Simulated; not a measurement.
# Computed properties of GaIr₃N

GaIr$_{3}$N:
```cif
data_GaIr3N
_chemical_formula_sum 'Ga1 Ir3 N1'
_space_group_name_H-M_alt 'P 1'
_space_group_IT_number 1
_cell_length_a 4.09346
_cell_length_b 4.09346
_cell_length_c 4.09346
_cell_angle_alpha 90.000
_cell_angle_beta 90.000
_cell_angle_gamma 90.000
loop_
_space_group_symop_operation_xyz
  'x, y, z'
loop_
_atom_site_label
_atom_site_type_symbol
_atom_site_fract_x
_atom_site_fract_y
_atom_site_fract_z
_atom_site_occupancy
Ga1 Ga 0.00000 0.00000 0.00000 1
Ir1 Ir 0.00000 0.50000 0.50000 1
Ir2 Ir 0.50000 0.00000 0.50000 1
Ir3 Ir 0.50000 0.50000 0.00000 1
N1 N 0.50000 0.50000 0.50000 1
```

Space group Pm-3m (No. 221), anti-perovskite; conventional cell a = b = c = 4.093 Å, α = β = γ = 90.00°.

Method: plane-wave PAW PBE. Geometry: relaxed at this level of theory. Other levels are named where they apply.

Cell and energy:

```json
{
  "volume_per_atom": "13.72 Å³",
  "density": "15.99 g/cm³",
  "Formation energy from the elements (no fitted shifts)": "0.59 eV/atom"
}
```

Electronic structure:

```json
{
  "electronic_character": "metallic (no gap)",
  "Density of states at the Fermi level": "1.0 states/eV per atom (mean over ±0.08 eV)",
  "Gap with spin–orbit coupling": "none (metallic)"
}
```

Magnetism:

```json
{
  "magnetic_order": "non-magnetic (starting moments vanished)"
}
```

Mechanics:

```json
{
 "Bulk modulus (Birch–Murnaghan fit)": "242 GPa",
 "Pressure derivative B′": "5.0"
}
```

The start of the workflow was typed in or built on a structure type; neither database checked (COD, Materials Project) lists it. Its standing as an ambient phase is unchecked. Symmetry was held in the PBE relaxation; its stability against distortions is not shown here. The workflow began spin-polarised and lost its moments. The volume moved by 21 % from the start of the relaxation. Its formation energy is positive at this level, so the cell may be metastable or incomplete. The references are the lowest solids computed at this level, not always the standard phases (solids in place of the gases). Scalar-relativistic: spin–orbit coupling is off unless named, which matters more the heavier the elements.

Potentials: the later of the program's two PAW sets.
